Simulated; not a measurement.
RbCeSe₂ in space group R-3m (No. 166; Rb on 3a, Ce on 3b, Se on 6c), DFT-r²SCAN with PAW potentials, all energies at zero smearing, with the estimated change up to a 700 eV cutoff added, with one set of potentials and settings (totals compare only within such a set). Cell of 4 atoms (1 Rb, 1 Ce, 2 Se): -20832.115 eV.

```
element              reference phase  E (eV/atom)
-------  ---------------------------  -----------
Rb         Cmcm, 2 atoms in the cell   -3278.0015
Ce        Fm-3m, 1 atoms in the cell   -6589.7028
Se       P3_121, 3 atoms in the cell   -5478.1269
```

Formation energy per atom, worked out: (-20832.115 − 1×(-3278.0015) − 1×(-6589.7028) − 2×(-5478.1269))/4 = -2.039 eV/atom (-197 kJ per mol of atoms), at 0 K, without zero-point energy or fitted corrections.

The workflow started from a Materials Project entry (that database holds measured and hypothetical structures alike); the Crystallography Open Database files this formula in space group No. 166, but the cells were not matched. Whether it is the stable phase at ambient conditions was not checked. Symmetry was held in the r²SCAN relaxation; its stability against distortions is not shown here. Magnetic state: ferromagnetic, chosen from 2 collinear starts compared on coarse meshes (ties went to the first, and starts can fall back to one state), not a proven ground state. Caveat: open 4f shells can settle in a state that is not the lowest. Other orbital occupations within this spin state were not tried. No Hubbard U is applied. The references are the lowest solids computed at this level, not always the standard phases. The Ce reference is fcc cerium without magnetic moments, relaxed to 25.3 Å³ per atom; if a magnetic state of the metal lies lower at this level, the formation energy is less negative than printed. Spin–orbit coupling is left out wherever it is not named.

Potentials: the later of the program's two PAW sets.
